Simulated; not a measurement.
## Alloying Ba with Ca

Method: DFT PBE, scalar-relativistic, plane waves, PAW. (420 eV cutoff, 6×6×6 k-mesh, Gaussian smearing of 0.10 eV, no spin polarisation)

Starting point, cell and atoms relaxed:

```
Ba
1.0
     6.34466    3.17233   -3.17233
     3.17233    6.34466    3.17233
     6.34466   -3.17233    3.17233
Ba
6
Direct
  0.50000 0.00000 0.50000
  0.83333 0.33333 0.50000
  0.00000 0.00000 0.00000
  0.33333 0.33333 0.00000
  0.66667 0.66667 0.00000
  0.16667 0.66667 0.50000
```

Ca takes some of the 6 Ba sites (atoms counted from 1 in the order above); cell and atoms are relaxed within the symmetry of each ordered start. The mixing energy is per mixed site over the two end members in this structure and cell, which needn't be the stable phases, so a gain doesn't show that the mixture is stable. These are small ordered cells, not random alloys.

```tsv
x(Ca)	sites with Ca	ΔH_mix (meV/site)	V (Å³/atom)	excess V (%)	space group
0.000	none	0.0	63.85	0.00	Fm-3m (225)
0.167	6	19.0	59.83	-0.68	C2/m (12)
0.333	1 5	26.3	55.98	-1.14	C2/c (15)
0.500	1 2 6	42.9	52.09	-1.75	R-3m (166)
0.667	2 4 5 6	24.0	48.75	-1.34	Immm (71)
1.000	all	0.0	42.19	0.00	Fm-3m (225)
```

Cost: 6 runs of about 7.7 core-minutes in all, on Intel Xeon 6975P-C (Granite Rapids) (shared hosts).